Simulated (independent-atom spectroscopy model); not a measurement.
X-ray reflectivity of InSb / GaAs

Calculated: specular X-ray reflectivity by Parratt recursion with Névot-Croce roughness and Henke factors; no beam divergence or background; θ is the grazing angle of incidence, not 2θ. Photon energy 10000 eV; layers from the top.

| layer | density (g/cm³) | thickness (nm) | roughness of its top (nm) |
| --- | --- | --- | --- |
| InSb | 4.99 | 4.85 | 0.47 |
| GaAs | 5.32 | substrate | 0.76 |

```csv
θ (°),log₁₀ R
0.1,-0.03
0.15,-0.04
0.2,-0.07
0.25,-0.50
0.3,-1.29
0.35,-1.70
0.4,-1.99
0.45,-2.23
0.5,-2.43
0.55,-2.61
0.6,-2.78
0.65,-2.94
0.7,-3.11
0.75,-3.27
0.8,-3.43
0.85,-3.58
0.9,-3.72
0.95,-3.86
1,-3.98
1.05,-4.09
1.1,-4.20
1.15,-4.30
1.2,-4.40
1.25,-4.50
1.3,-4.60
1.35,-4.71
1.4,-4.81
1.45,-4.92
1.5,-5.03
1.55,-5.14
1.6,-5.25
1.65,-5.36
1.7,-5.46
1.75,-5.57
1.8,-5.67
1.85,-5.76
1.9,-5.86
1.95,-5.96
2,-6.07
2.05,-6.17
2.1,-6.27
2.15,-6.38
2.2,-6.49
2.25,-6.59
2.3,-6.70
2.35,-6.81
2.4,-6.92
2.45,-7.03
2.5,-7.14
2.55,-7.25
2.6,-7.36
2.65,-7.47
2.7,-7.58
2.75,-7.69
2.8,-7.81
2.85,-7.92
2.9,-8.04
2.95,-8.16
3,-8.28
3.05,-8.40
```

The reflectivity stays below one half from 0.25° on. Away from its ends the grid shows no minima deeper than 0.02 in log₁₀ R, and log₁₀ R is -8.4 at 3.05°.
